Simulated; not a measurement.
BeS in space group C2/c (No. 15; Be on 4c, S on 4e) at seven volumes, HSE06 in a plane-wave PAW code, shape and atoms relaxed at each. At the two smallest volumes the cell relaxed almost to the rocksalt structure; at the larger ones it stays monoclinically distorted. One row is withheld.

| V (Å³/atom) | P (GPa) |
|---|---|
| 11.245 | 11.38 |
| 11.616 | 6.58 |
| 11.987 | 2.80 |
| 12.358 | 0.00 |
| 12.728 | ? |
| 13.099 | -4.06 |
| 13.470 | -5.35 |

Task: Fit the shown pressures and predict the withheld one.

Result: Third-order Birch–Murnaghan: P = (3/2)B₀(x^(7/2) − x^(5/2))[1 + (3/4)(B′ − 4)(x − 1)] with x = (V₀/V)^(2/3). Least squares on the six rows gives V₀ = 12.348 Å³/atom, B₀ = 85.99 GPa, B′ = 7.54. As the rows span the change from near-rocksalt to the distorted structure, B₀ and B′ are fit parameters for interpolation, not the elastic constants of one structure. At V = 12.728, x = 0.9800 and P = -2.32 GPa. The run itself gave -2.27 GPa.

A made-up cell: these elements were put on the sites of a structure type; neither database checked (COD, Materials Project) lists it. COD files the formula under space group No. 216. Whether it is the stable phase at ambient conditions was not checked. Symmetry was held in the HSE06 relaxation; whether a distortion lowers the energy is not shown.

Potentials: the later of the program's two PAW sets.
